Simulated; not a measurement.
How far is this Al₃Pd₂ from the hull?

Theory: DFT PBE, scalar-relativistic, plane waves, PAW. Settings: cutoff 420 eV, Γ-centred meshes spaced at most about 0.3 Å⁻¹, and about 0.25 Å⁻¹ or finer for metals (2π included), Gaussian smearing. No spin polarisation.

Energies over the elements count from the elements' standard structures at the same level, with no fitted energy shifts.

These are static total energies at zero pressure.

The competitors are the elements and 7 reference phases of this chemical system (from databases or known types: Al21Pd8, Al2Pd, Al3Pd2, Al3Pd5, AlPd, AlPd2, AlPd5), relaxed at the same level; other known phases may be missing.

The candidate was reached from: random cell.

```
Al Pd
1.0
     0.00000    3.93744    4.57362
     2.63142    0.00000    4.57362
     2.63142    3.93744    0.00000
Al Pd
3 2
Direct
  0.33954 0.66046 0.33954
  0.66046 0.33954 0.66046
  0.00000 0.00000 0.00000
  0.50000 0.00000 0.00000
  0.00000 0.50000 0.50000
```

Question: Where does it stand against these competitors?

Answer: Not the lowest form: another structure of the same formula lies lower. Its formation energy is 0.057 eV/atom. The lowest competing phase at this composition is this:

```json
{"phase": "Al3Pd2", "space group": "P-3m1 (No. 164)", "source": "Materials Project", "share of atoms": "1.0000", "ΔE_f (eV/atom)": "-0.764"}
```

The candidate lies 0.82 eV/atom above this phase. The candidate matches no cell in the subsets of the Crystallography Open Database and the Materials Project at hand. The margin is far too high for a likely synthesis.
